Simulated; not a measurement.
Ag2S:
```
CELL_PARAMETERS angstrom
      2.32180    -3.38233     0.00000
      2.32180     3.38233     0.00000
      0.00000     0.00000     6.97545
ATOMIC_POSITIONS crystal
  Ag 0.50000 0.50000 0.00000
  Ag 0.87688 0.12312 0.25000
  Ag 0.12312 0.87688 0.75000
  Ag 0.50000 0.50000 0.50000
  S  0.73918 0.26082 0.75000
  S  0.26082 0.73918 0.25000
```

x, y and z are the axes in which the lattice vectors are written.

**Question.** Give the high-frequency dielectric tensor and the Born effective charge tensors of the independent atoms from DFPT, plane-wave PAW LDA.

**Answer.** 
ε∞:
```
13.6  0.00  0.00
0.00  11.9  0.00
0.00  0.00  10.3
```
Z* of atom 1 (Ag), rows: field, columns: displacement, in e:
```
 0.80   0.00   0.00
 0.00   0.86  -0.02
 0.00   0.21   1.04
```
Z* of atom 2 (Ag), rows: field, columns: displacement, in e:
```
1.33  0.00  0.00
0.00  0.97  0.00
0.00  0.00  0.60
```
Z* of atom 5 (S), rows: field, columns: displacement, in e:
```
-2.13   0.00   0.00
 0.00  -1.83   0.00
 0.00   0.00  -1.65
```

Space group Cmcm. The first step of the workflow began from a Materials Project structure, measured or hypothetical; the Crystallography Open Database copy checked does not list it. COD files the formula under space group No. 4, 14, so this cell is another polymorph or a model. Its standing as an ambient phase is unchecked. The LDA relaxation kept the symmetry of its start; of distortions, only those at the zone centre were tested. No spin polarisation was allowed. Scalar-relativistic: spin–orbit coupling is off unless named, which matters more the heavier the elements.

Potentials: the later of the program's two PAW sets.
